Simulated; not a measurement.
A scan (energy against volume; even scaling of the relaxed cell, symmetry kept) gave these values. Level of theory: r2SCAN (plane waves to 500 eV, PAW, scalar-relativistic).

| Item | Result |
|---|---|
| Bulk modulus at fixed cell shape B₀ (third-order Birch-Murnaghan fit) | 232 GPa |
| Pressure derivative B₀′ (fit) | 4.4 |
| Equilibrium volume of the fit | 10.00 Å³/atom |

### Question
Of these crystals, all scanned alike, which one is it?
(A) Ag (hcp, Mg type)
(B) V₂O₃ (corundum)
(C) Sr(AlTe₂)₂ (space group I422)
(D) LiNbO₂ (space group P6_3/mmc)

### Answer
B, V₂O₃ (corundum). The others have, for the bulk modulus at fixed cell shape: Ag 102 GPa, LiNbO2 175 GPa, Sr(AlTe2)2 27.3 GPa

All were relaxed with their symmetry unable to fall. At this level V2O3 is a metal. LiNbO2 is run without spin polarisation and with no Hubbard U. Relaxed V2O3 ends ferromagnetic. Spin-orbit coupling is left out. This is one of several known forms of Ag; the measured ambient cells at hand have space group No. 225. This structure of Sr(AlTe2)2 comes from the Materials Project and wasn't matched to a measured cell, so whether it has been observed is unchecked. V2O3 is run spin-polarised and with no Hubbard U. Other magnetic orders were not checked, so this need not be the ground state. (This holds for the magnetic or f-shell members.) With the shape held, the modulus is that of even scaling; a crystal free to change shape is softer.

(A scan under strain: stresses follow from slopes of the energy per volume, elastic moduli from its curvatures.)
